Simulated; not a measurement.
### Question
Each is relaxed and computed with PBE in a plane-wave PAW code. Which is the only metal?
A) BP, zinc blende
B) InP, P6_422 (In on 3c, P on 3d)
C) AlP, P6_222 (Al on 3d, P on 3c)
D) SiC, P6_422 (Si on 3c, C on 3d)

### Answer
B, InP, P6_422 (In on 3c, P on 3d). InP: metal; AlP: gap 0.95 eV (indirect); BP: gap 1.25 eV (indirect); SiC: gap 0.87 eV (indirect). Constructed cells (a structure type filled with these elements, in neither database checked): AlP, P6_222 (Al on 3d, P on 3c). Typed or built starts, not in the databases checked: InP, P6_422 (In on 3c, P on 3d); SiC, P6_422 (Si on 3c, C on 3d). Not the usual ambient phase: InP, P6_422 (In on 3c, P on 3d); AlP, P6_222 (Al on 3d, P on 3c); SiC, P6_422 (Si on 3c, C on 3d). All cells were relaxed under the symmetry of their starts (and spin orders); stability against distortions was not tested throughout. Spin–orbit coupling is left out wherever it is not named.

Potentials: the later of the program's two PAW sets.
